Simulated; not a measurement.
CaS:
```xyz
2
Lattice="0.0000 2.8479 2.8479 2.8479 0.0000 2.8479 2.8479 2.8479 0.0000" Properties=species:S:1:pos:R:3 pbc="T T T"
Ca     0.0000     0.0000     0.0000
S      2.8479     2.8479     2.8479
```

Relaxed with r²SCAN. Special points in fractions of this cell's reciprocal vectors: Γ (0.000, 0.000, 0.000); X (0.500, 0.000, 0.500); U (0.625, 0.250, 0.625); K (0.375, 0.375, 0.750); L (0.500, 0.500, 0.500); W (0.500, 0.250, 0.750).

**Question.** List the band energies nearest the valence-band maximum at these points for r²SCAN (plane waves, PAW).

**Answer.** In eV from the valence-band maximum; about four levels below and three above (degenerate sets whole), none deeper than 8.9 eV; points with the same levels are listed once.

```json
[
 {"k": "Γ", "below": "0.00 0.00 0.00", "above": "4.66 4.66 4.66"},
 {"k": "X", "below": "-2.32 -0.83 -0.83", "above": "2.80 6.17 6.76"},
 {"k": "U", "below": "-2.07 -1.87 -1.03", "above": "4.16 6.90 7.02"},
 {"k": "L", "below": "-3.10 -1.15 -1.15", "above": "5.78 6.67 6.80 6.80"},
 {"k": "W", "below": "-1.80 -1.80 -1.55", "above": "5.35 5.35 6.63"}
]
```

Space group Fm-3m (rock salt). The r²SCAN relaxation kept the symmetry of its start; phonons on a q-mesh show no instability.

Potentials: the later of the program's two PAW sets.
